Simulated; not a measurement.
**Question.** SnF4 in space group I4/mmm (No. 139; Sn on 2a, F on 4e, F on 4c) is relaxed with DFT-PBE with PAW potentials. What lattice parameters of the conventional cell result?

**Answer.** a = 4.161 Å, c = 8.779 Å.

**Question.** Give the free coordinates with the occupied sites.

**Answer.** In one choice of origin and axes:

```
atom  site  symmetry       x       y       z
----  ----  --------  ------  ------  ------
Sn      2a     4/mmm  0.0000  0.0000  0.0000
F       4e       4mm  0.0000  0.0000  0.2163
F       4c      mmm.  0.0000  0.5000  0.0000
```

**Question.** Is it a metal or does it have a gap at this level?

**Answer.** A gap of 3.25 eV, indirect.

The workflow started from a Materials Project entry (that database holds measured and hypothetical structures alike); the Crystallography Open Database files this formula in space group No. 139, but the cells were not matched. Whether it is the stable phase at ambient conditions was not checked. Symmetry was held in the PBE relaxation; whether a distortion lowers the energy is not shown. The volume lies over 15 % above that of the usual cell of this phase: another minimum, or an error of the functional. A crystal of weakly bound layers computed without a dispersion correction: the cell and the soft elastic constants depend strongly on that. Spin–orbit coupling is left out wherever it is not named.

Potentials: the later of the program's two PAW sets.
